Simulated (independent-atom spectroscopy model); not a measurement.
**X-ray reflectivity of TaN / Nb / Si**

Calculated: specular X-ray reflectivity by Parratt recursion with Névot-Croce roughness and Henke factors; no beam divergence or background; θ is the grazing angle of incidence, not 2θ. Photon energy 8047.8 eV; layers from the top.

```tsv
layer	density (g/cm³)	thickness (nm)	roughness of its top (nm)
TaN	12.23	36.8	0.97
Nb	7.94	31.5	0.39
Si	2.33	substrate	0.21
```

| θ (°) | log₁₀ R |
| --- | --- |
| 0.06 | -0.01 |
| 0.07 | -0.01 |
| 0.08 | -0.01 |
| 0.09 | -0.01 |
| 0.1 | -0.02 |
| 0.11 | -0.02 |
| 0.12 | -0.02 |
| 0.13 | -0.02 |
| 0.14 | -0.02 |
| 0.15 | -0.03 |
| 0.16 | -0.03 |
| 0.17 | -0.03 |
| 0.18 | -0.03 |
| 0.19 | -0.03 |
| 0.2 | -0.04 |
| 0.21 | -0.04 |
| 0.22 | -0.04 |
| 0.23 | -0.04 |
| 0.24 | -0.04 |
| 0.25 | -0.05 |
| 0.26 | -0.05 |
| 0.27 | -0.05 |
| 0.28 | -0.06 |
| 0.29 | -0.06 |
| 0.3 | -0.06 |
| 0.31 | -0.07 |
| 0.32 | -0.07 |
| 0.33 | -0.08 |
| 0.34 | -0.08 |
| 0.35 | -0.09 |
| 0.36 | -0.10 |
| 0.37 | -0.10 |
| 0.38 | -0.11 |
| 0.39 | -0.13 |
| 0.4 | -0.14 |
| 0.41 | -0.16 |
| 0.42 | -0.19 |
| 0.43 | -0.24 |
| 0.44 | -0.32 |
| 0.45 | -0.44 |
| 0.46 | -0.59 |
| 0.47 | -0.65 |
| 0.48 | -0.73 |
| 0.49 | -0.90 |
| 0.5 | -1.04 |
| 0.51 | -1.07 |
| 0.52 | -1.13 |
| 0.53 | -1.17 |
| 0.54 | -1.15 |
| 0.55 | -1.22 |
| 0.56 | -1.45 |
| 0.57 | -1.71 |
| 0.58 | -1.60 |
| 0.59 | -1.45 |
| 0.6 | -1.48 |
| 0.61 | -1.63 |
| 0.62 | -1.73 |
| 0.63 | -1.70 |
| 0.64 | -1.74 |
| 0.65 | -1.96 |

The reflectivity stays below one half from 0.44° on. Away from its ends the grid shows 3 minima deeper than 0.02 in log₁₀ R, and log₁₀ R is -2.0 at 0.65°.
